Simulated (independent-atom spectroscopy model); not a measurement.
TiSi₂: calculated X-ray and electron spectroscopy data

Density 4.02 g/cm³ (nominal value); formula mass 104 g/mol; mass fractions Ti 46.0 %, Si 54.0 %.

**Electron-excited X-ray lines.** Calculated thin-foil intensities (RBEB ionisation, xraylib yields and rates) for an ideal detector. Only a fixed set of main lines is modelled (Kα, Kβ; from Sc Lℓ, Lη, Lα, Lβ1-4,6,15, Lγ1-3; from Gd Mα and Mβ, which are rough), and Siegbahn partners within 80 eV are merged at their weighted mean. Lines under 0.5 % are left out.

Conditions: 100 keV beam, spectrum up to 10 keV.

| energy (keV) | assignment | relative intensity |
| --- | --- | --- |
| 0.395 | Ti Lℓ | 5.6 |
| 0.401 | Ti Lη | 2.0 |
| 0.452 | Ti Lα1,2 | 13.7 |
| 0.458 | Ti Lβ1 | 5.1 |
| 0.529 | Ti Lβ3,4 | 1.9 |
| 1.740 | Si Kα1,2 | 100.0 |
| 1.836 | Si Kβ1,3 | 2.8 |
| 4.509 | Ti Kα1,2 | 56.7 |
| 4.932 | Ti Kβ1,3 | 7.4 |

**X-ray optical constants.** Calculated from Henke scattering factors for independent atoms, n = 1 − δ + iβ; rough below about 100 eV and near edges. The attenuation length counts photoabsorption alone, and no critical angle is given where β exceeds 0.3 δ.

```
hν (eV)          δ          β  attenuation length (μm)  critical angle (°)
   71.9  5.155e-02  1.232e-02                    0.111                18.4
    140  1.311e-02  1.780e-02                   0.0396                   –
    185  1.258e-02  1.042e-02                   0.0512                   –
    277  7.171e-03  3.482e-03                    0.102                   –
  929.7  8.740e-04  1.815e-04                    0.585                2.40
    943  8.501e-04  1.726e-04                    0.606                2.36
 2293.2  1.468e-04  2.383e-05                     1.81               0.982
 4510.8  3.825e-05  1.950e-06                     11.2               0.501
 6930.3  1.688e-05  1.091e-06                     13.0               0.333
17479.3  2.648e-06  3.107e-08                      182               0.132
```

The total electron density is 1.16 per Å³.

**Photon attenuation.** Computed as the mass-weighted sum of elemental attenuation coefficients from the Elam tables.

| hν (keV) | μ/ρ (cm²/g) | half-value layer (mm) | photo (%) | coherent (%) | incoherent (%) |
| --- | --- | --- | --- | --- | --- |
| 2.54 | 1084 | 0.00159 | 99.8 | 0.2 | 0.0 |
| 14 | 26.86 | 0.0642 | 97.7 | 1.9 | 0.4 |
| 15 | 22.09 | 0.0781 | 97.4 | 2.1 | 0.5 |
| 40 | 1.397 | 1.23 | 82.1 | 7.6 | 10.4 |
| 80 | 0.3068 | 5.62 | 43.4 | 10.5 | 46.1 |
| 95 | 0.2391 | 7.21 | 32.5 | 9.8 | 57.7 |
| 122.1 | 0.1817 | 9.49 | 19.4 | 8.1 | 72.4 |
| 140.5 | 0.1616 | 10.7 | 14.1 | 7.0 | 78.9 |
| 150 | 0.1541 | 11.2 | 12.0 | 6.5 | 81.5 |
| 661.7 | 0.07481 | 23.0 | 0.4 | 0.7 | 98.9 |

**Photoelectron survey.** Peak areas are calculated for a homogeneous solid (computed cross sections, dipole angular factors, TPP-2M paths, tabulated binding energies of the elements, no chemical shifts). The TPP-2M gap parameter is set to 0, which shortens the paths if the solid is an insulator. Listed are full shells bound by more than 14 eV, with kinetic energy above 150 eV and area above 1 % of the strongest (a doublet is listed only if both partners pass the cuts on binding and kinetic energy, and then whole if its stronger partner passes 1 %); Auger lines and the 2s levels of N, O and F are left out, and shallow levels are bands in real solids.

Conditions: photon energy 1486.7 eV, 90° between source and analyser.

```
binding energy (eV)  assignment  relative intensity
               32.6       Ti 3p                20.4
               58.7       Ti 3s                13.2
               99.2    Si 2p3/2                24.6
               99.8    Si 2p1/2                12.6
              149.7       Si 2s                50.9
              453.8    Ti 2p3/2               100.0
              460.2    Ti 2p1/2                51.3
              560.9       Ti 2s                65.7
```
